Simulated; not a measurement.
CaSe (rock salt, Fm-3m) at seven volumes, r²SCAN in a plane-wave PAW code, scaled uniformly. One row is withheld.

```csv
V (Å³/atom),P (GPa),gap on the k-mesh (eV)
23.779,5.94,2.27
24.562,3.64,2.36
25.346,1.68,2.44
26.130,-0.01,2.52
26.914,-1.45,2.58
27.698,-2.69,2.64
28.482,?,?
```

**Question.** Fit the shown pressures and predict the withheld one.

**Answer.** P = (3/2)B₀(x^(7/2) − x^(5/2))[1 + (3/4)(B′ − 4)(x − 1)] with x = (V₀/V)^(2/3). Least squares on the six rows gives V₀ = 26.126 Å³/atom, B₀ = 51.9 GPa, B′ = 4.13. At V = 28.482, x = 0.9441 and P = -3.75 GPa. The run itself gave -3.75 GPa.

**Question.** Do the same for the gap.

**Answer.** A parabola in y = ln(V/V₀) gives E_g = 2.52 + (2.3)y + (-3)y² eV; at y = 0.0863 that is 2.69 eV. The run gave 2.69 eV.

The r²SCAN relaxation kept the symmetry of its start; phonons on a q-mesh show no instability. Scalar-relativistic: spin–orbit coupling is off unless named, which matters more the heavier the elements.

Potentials: the later of the program's two PAW sets.
